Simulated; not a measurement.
YF3:
```cif
data_F12Y4
_chemical_formula_sum 'Y4 F12'
_space_group_name_H-M_alt 'P 1'
_space_group_IT_number 1
_cell_length_a 6.37740
_cell_length_b 6.86396
_cell_length_c 4.37628
_cell_angle_alpha 90.000
_cell_angle_beta 90.000
_cell_angle_gamma 90.000
loop_
_space_group_symop_operation_xyz
  'x, y, z'
loop_
_atom_site_label
_atom_site_type_symbol
_atom_site_fract_x
_atom_site_fract_y
_atom_site_fract_z
_atom_site_occupancy
Y1 Y 0.63110 0.75000 0.93801 1
Y2 Y 0.36890 0.25000 0.06199 1
Y3 Y 0.86890 0.25000 0.43801 1
Y4 Y 0.13110 0.75000 0.56199 1
F1 F 0.16528 0.43682 0.37963 1
F2 F 0.83472 0.56318 0.62037 1
F3 F 0.33472 0.56318 0.87963 1
F4 F 0.66528 0.43682 0.12037 1
F5 F 0.66528 0.06318 0.12037 1
F6 F 0.33472 0.93682 0.87963 1
F7 F 0.83472 0.93682 0.62037 1
F8 F 0.16528 0.06318 0.37963 1
F9 F 0.52259 0.25000 0.58816 1
F10 F 0.47741 0.75000 0.41184 1
F11 F 0.97741 0.75000 0.08816 1
F12 F 0.02259 0.25000 0.91184 1
```

Relaxed with r²SCAN. r²SCAN (plane waves, PAW) gives a gap of 8.67 eV.

**Question.** What gap does HSE06 give on the same cell (PAW)?

**Answer.** 10.25 eV, 1.58 eV more. The hybrid was solved on a coarser mesh and at special points; the gap given is the minimum over both.

```tsv
k	v1 r²SCAN	c1 r²SCAN	v1 HSE06	c1 HSE06
Γ	-0.04	8.76	0.00	10.25
X	-0.13	8.95	[?]	[?]
Z	0.00	8.68	-0.01	10.26
U	-0.03	8.72	[?]	[?]
Y	-0.15	8.93	-0.13	10.49
S	-0.15	9.13	[?]	[?]
T	-0.09	8.85	-0.10	10.45
R	-0.21	9.00	[?]	[?]
```

**Question.** Top valence (v1) and lowest conduction level (c1) in eV from each method's valence maximum (which need not be a listed point): supply the withheld HSE06 values.

**Answer.** 
- S, v1 HSE06: -0.14
- S, c1 HSE06: 10.71
- X, v1 HSE06: -0.11
- X, c1 HSE06: 10.51
- R, v1 HSE06: -0.22
- R, c1 HSE06: 10.59
- U, v1 HSE06: -0.04
- U, c1 HSE06: 10.29

Cost on shared cores: the r²SCAN run (SCF on a 5×4×6 mesh, then bands and DOS) roughly 5 core-minutes, the HSE06 run (SCF on 3×3×4, then a few points) very roughly 6 core-minutes; the tasks are unlike.

Space group Pnma. The first step of the workflow began from a Materials Project structure, measured or hypothetical; the Crystallography Open Database files this formula in space group No. 62, but the cells were not matched. Its standing as an ambient phase is unchecked. The r²SCAN relaxation kept the symmetry of its start; its stability against distortions is not shown here. No spin polarisation was allowed. Scalar-relativistic: spin–orbit coupling is off unless named, which matters more the heavier the elements.

Potentials: the earlier of the program's two PAW sets. The files were generated under PBE; for other functionals the program regenerates the frozen cores, and for LDA and PBEsol the local potential too.
